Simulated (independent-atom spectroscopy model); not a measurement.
# Mg₂Tl: electron backscattering and penetration

Material: Mg₂Tl, density 6.066 g/cm³ (from a DFT-relaxed cell). Simulated by single-scattering Monte Carlo in a thick homogeneous target (6000 tracks per energy, so values carry statistical noise): Dirac partial-wave elastic cross sections of free atoms and continuous slowing down by the Joy-Luo formula, without straggling or secondary electrons. Tracks are followed down to 3 % of the beam energy or 100 eV, whichever is larger.

Beam tilt 30° from the normal.

| beam (keV) | backscatter coefficient | mean exit energy / beam energy | depth holding 99 % of tracks (nm) | median deposition depth (nm) | radius holding 90 % of exits (nm) |
| --- | --- | --- | --- | --- | --- |
| 3 | 0.42 | 0.73 | 95 | 26 | 46 |
| 20 | 0.48 | 0.76 | 1600 | 440 | 850 |
| 25 | 0.48 | 0.78 | 2200 | 630 | 1200 |

Run: 1.2 s of CPU time on 1 thread of Intel(R) Xeon(R) Processor @ 2.60GHz (shared host), peak memory 0.87 GiB.
